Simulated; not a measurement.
Unnamed-code input:

Unnamed-code input:
```yaml
crystal:
  lattice:
    - [2.5050156007, 0.0, 0.0]
    - [-1.2525078004, 2.1694071471, 0.0]
    - [0.0, 0.0, 6.6645772181]
  atoms:
    - { symbol: B, position: [0.0, 0.0, 0.75] }
    - { symbol: B, position: [0.0, 0.0, 0.25] }
    - { symbol: N, position: [0.6666666667, 0.3333333333, 0.25] }
    - { symbol: N, position: [0.3333333333, 0.6666666667, 0.75] }
kpoints:
  mp_grid: { grid: [13, 13, 4] }
basis: { xc_grid: 2 }
hamiltonian:
  xc: pbe
  dispersion: d3bj
  pseudopotentials: { paw: { folder: ./paw }, kind: paw }
scf:
  occupations: { method: gaussian, width: 0.01 }
relax:
  f_tol: 0.01
  max_steps: 60
  cell: { stress_tol: 0.03 }
output: { eigenvalues: true }
```

Output (shortened):

```
Relaxation: its limit of steps is 60 (relax.max_steps)
Pseudopotentials: kind: paw
Pseudopotential: B, paw, valence charge 3
Pseudopotential: N, paw, valence charge 5
Functional definition: PBE
Crystal: 4 atoms, lattice volume = 36.218 Å³
Basis set: ecut = 420 eV, 713 PW (Γ), exchange–correlation on 36×36×90 points (8 copies of the dense FFT grid, shifted against one another)
Bands: 12, of which v1, the nominal top of the filled ones, is band 8 counted from 1 (7 counted from 0)
Symmetry: 24 space group operations
Space group: P63/mmc (ITA 194), of the structure as read, at distance tolerance 3.3e-5 Å
k-points: 63 of 676
Initial density: superposition of atomic densities (chi_scale 0.1, normalization cell, long waves kept (reshape's long-wave potential 0.01 eV rms))
Initial wavefunctions: pseudopotential atomic-orbital guess
Eigensolver: davidson
Functional: x = pbe(κ = 0.804, μ = 0.2195149727645171), c = pbe(β = 0.06672455060314922)
SCF iter   1: F=—  HF=-1088.037204 eV  |F-HF|=—  |Δ(HF+E_count)|=         —  Δρ=1.45e-1  dr2=7.58e0  ethr=3.10e-3  ⟨swp⟩=5.9  Hψ=4537  notcnv=0
all-band conjugate gradients solve this SCF's bands
preconditioner: auto → none
SCF iter   2: F=—  HF=-1085.643922 eV  |F-HF|=—  |Δ(HF+E_count)|=    2.39e0  Δρ=6.97e-2  dr2=9.57e-1  ethr=3.10e-3  ⟨swp⟩=3.1  Hψ=2286  notcnv=0
SCF iter   3: F=—  HF=-1085.393221 eV  |F-HF|=—  |Δ(HF+E_count)|=   2.51e-1  Δρ=2.32e-2  dr2=1.11e-1  ethr=3.10e-3  ⟨swp⟩=2.3  Hψ=1690  notcnv=0
SCF iter   4: F=—  HF=-1085.380007 eV  |F-HF|=—  |Δ(HF+E_count)|=   1.32e-2  Δρ=8.30e-3  dr2=1.39e-2  ethr=6.91e-4  ⟨swp⟩=2.2  Hψ=1246  notcnv=0
SCF iter   5: F=—  HF=-1085.379595 eV  |F-HF|=—  |Δ(HF+E_count)|=   4.12e-4  Δρ=1.20e-3  dr2=2.40e-4  ethr=8.71e-5  ⟨swp⟩=2.9  Hψ=1528  notcnv=0
SCF iter   6: F=—  HF=-1085.379674 eV  |F-HF|=—  |Δ(HF+E_count)|=   7.85e-5  Δρ=1.51e-4  dr2=5.50e-6  ethr=1.50e-6  ⟨swp⟩=2.6  Hψ=1302  notcnv=0
SCF iter   7: F=—  HF=-1085.379661 eV  |F-HF|=—  |Δ(HF+E_count)|=   1.29e-5  Δρ=8.55e-6  dr2=1.65e-8  ethr=6.25e-10  ⟨swp⟩=3.6  Hψ=3871  notcnv=0
SCF iter   8: F=-1085.379661 eV  HF=-1085.379661 eV  |F-HF|=1.68e-11  |Δ(HF+E_count)|=   1.15e-8  Δρ=5.98e-7  dr2=9.76e-11  ethr=1.03e-10  ⟨swp⟩=2.0  Hψ=2544  notcnv=0
SCF 1 converged in 8 iterations: F = -1085.379661 eV  dr2 = 9.76e-11
relax step   1: F+E_penalty+E_count = -1085.37966088 eV  Δ(F+E_penalty+E_count) = +0.000e0 eV  max|allowed force component| = 5.019e-16 eV/Å  Δτ_max = 0.0000 Å  P = -0.009 GPa  Ω = 36.218 Å³  (8 SCF iters, dr2 threshold 1.00e-7 eV, accepted)
Crystal: 4 atoms, lattice volume = 36.218 Å³
Initial density: handed on by an earlier stage of this run
Initial wavefunctions: pseudopotential atomic-orbital guess (no wavefunctions were taken with the density)
iter 1 solved again at ethr=1.27e-7 eV; its pass at ethr=3.10e-3 eV (dr2=2.04e-5 eV) is discarded
SCF iter   1: F=—  HF=-1085.379674 eV  |F-HF|=—  |Δ(HF+E_count)|=         —  Δρ=7.03e-7  dr2=9.81e-11  ethr=1.27e-7  ⟨swp⟩=3.1  Hψ=6792  notcnv=0
preconditioner: auto → none
SCF iter   2: F=—  HF=-1085.379661 eV  |F-HF|=—  |Δ(HF+E_count)|=   1.36e-5  Δρ=4.76e-7  dr2=4.86e-11  ethr=1.00e-12  ⟨swp⟩=3.5  Hψ=1777  notcnv=0
SCF iter   3: F=-1085.379661 eV  HF=-1085.379661 eV  |F-HF|=5.00e-12  |Δ(HF+E_count)|=  5.91e-12  Δρ=1.96e-7  dr2=6.67e-12  ethr=1.00e-12  ⟨swp⟩=4.0  Hψ=3574  notcnv=0
SCF 2 converged in 3 iterations: F = -1085.379661 eV  dr2 = 6.67e-12
relax step   2: F+E_penalty+E_count = -1085.37966088 eV  Δ(F+E_penalty+E_count) = -3.160e-11 eV  max|allowed force component| = 4.487e-16 eV/Å  Δτ_max = 0.0000 Å  P = -0.009 GPa  Ω = 36.218 Å³  stress off target by 2.24e-2 GPa  SCF on the basis re-selected at this cell (its energy is not comparable with the rows above)  (3 SCF iters)
basis re-selected at this cell: Δ(F+E_penalty+E_count) = -3.160e-11 eV, ΔP =  0.000 GPa vs the last step
the relaxation is at rest under the 24 symmetry operations that the run kept from its start: a minimum is not shown …
SCF converged after 3 iterations
Stability not checked (too_few_readings)
Free energy (F): -1085.379661 eV
Harris-Foulkes:  -1085.379661 eV  (|F-HF|=5.00e-12)
Internal energy: -1085.379661 eV  (E = F + TS)
E sigma→0 (E₀):  -1085.379661 eV
Fermi energy:    6.581116 eV
--- Per-component energies (eV) ---
  E_band       = -38.945099
  E_kinetic    = 362.741135
  E_local      = -662.544718  (includes V_loc(G=0)·N_el)
  E_nonlocal   = 86.192312
  E_hartree    = 224.547699
  E_xc         = -183.958634
  E_vxc        = -226.888576  (∫ρ·V_xc dr)
  E_paw        = -414.043606  (= ΣΔE_a)
  E_vpaw       = -47.542526  (= ΣTr[D̂ρ^β])
  E_aug_tail   = 0.001839  (compensation charges beyond the density's cutoff)
  E_ewald      = -497.753647
  E_disp       = -0.562041  (pairwise vdW)
  E_smearing   =  0.000000  (= −TS)
  E_closure    =  0.000000  (closes the sum)
  Σ components = -1085.379661   (vs F -1085.379661, Δ=0.00e0)
  [band-id]    e_kinetic+e_local+e_nonlocal+2·e_hartree+e_vxc+e_vpaw+e_augmentation_tail = -38.945136   (vs E_band -38.945099, Δ=-3.73e-5)
--- Forces (eV/Å), atoms counted from 1 ---
  atom   1  B      0.00000000     0.00000000     0.00000000
  atom   2  B      0.00000000     0.00000000     0.00000000
  atom   3  N      0.00000000     0.00000000     0.00000000
  atom   4  N      0.00000000     0.00000000     0.00000000
  max |Σ_I F_I| component: 1.85e-17 eV/Å
--- Stress (GPa, compression-positive) ---
       -0.002065       0.000000       0.000000
        0.000000      -0.002065       0.000000
        0.000000       0.000000      -0.022448
  P = ⅓ Tr σ = -0.0089 GPa (-0.089 kbar)
  The stress holds the Pulay correction. Without it, at fixed plane waves, as pw.x and ABINIT print it: P = -0.3467 GPa
  The stress includes an estimate of the error left by incomplete SCF convergence (largest component 0.0001 GPa).
--- Band table (eV; the first three rows and the last of 63) ---
  k-point 0: bands = ["-13.1014", "-12.8182", "-1.5010", "0.5656", "3.3629", "3.3629", "3.3672", "3.3672", "9.8777", "14.8335", "16.2956", "16.2956"]
  k-point 1: bands = ["-13.0620", "-12.8619", "-1.2486", "0.1923", "3.3638", "3.3638", "3.3669", "3.3669", "10.5642", "13.9698", "16.2992", "16.2992"]
  k-point 2: bands = ["-12.9642", "-12.9642", "-0.5848", "-0.5848", "3.3652", "3.3652", "3.3652", "3.3652", "12.2035", "12.2035", "16.3087", "16.3087"]
  k-point 62: bands = ["-9.3616", "-9.3616", "-3.2728", "-3.2728", "-2.2515", "-2.2515", "4.5777", "4.5777", "9.3692", "9.3692", "16.9091", "16.9091"]
  band table: 12 of 12 bands, residual norms ≤ 1.0e-3 eV
--- Relaxed structure (1 steps of the walk, 1 accepted, 1 SCFs on fresh bases) ---
  F+E_penalty+E_count = -1085.37966088 eV   max|allowed force component| = 4.487e-16 eV/Å   (the final SCF, on the basis selected at the relaxed cell)
to start a new deck from the relaxed geometry:
  cell:  # Å, volume = 36.2180 Å³
    - [2.5050156007100832, 2.886754589025663e-11, 0.0]
    - [-1.2525078003800416, 2.169407147076834, 0.0]
    - [0.0, 0.0, 6.6645772181]
  atoms:
    - { symbol: B, position: [0.0, 0.0, 0.7499999999999999] }
    - { symbol: B, position: [0.0, 0.0, 0.24999999999999997] }
    - { symbol: N, position: [0.6666666666666666, 0.3333333333333333, 0.24999999999999997] }
    - { symbol: N, position: [0.3333333333333332, 0.6666666666666667, 0.7499999999999999] }
```

Cost: around 5 core-seconds (rough) on shared cores.

Space group P6_3/mmc. The first step of the workflow began from a Materials Project structure, measured or hypothetical. Its sites differ from those of the usual phase in this space group: another stacking or structure type. The cell was relaxed with PBE+D3(BJ) under the symmetry of its start; its stability against distortions is not shown here.

Potentials: the earlier of the program's two PAW sets.

The unnamed code is a plane-wave DFT program.
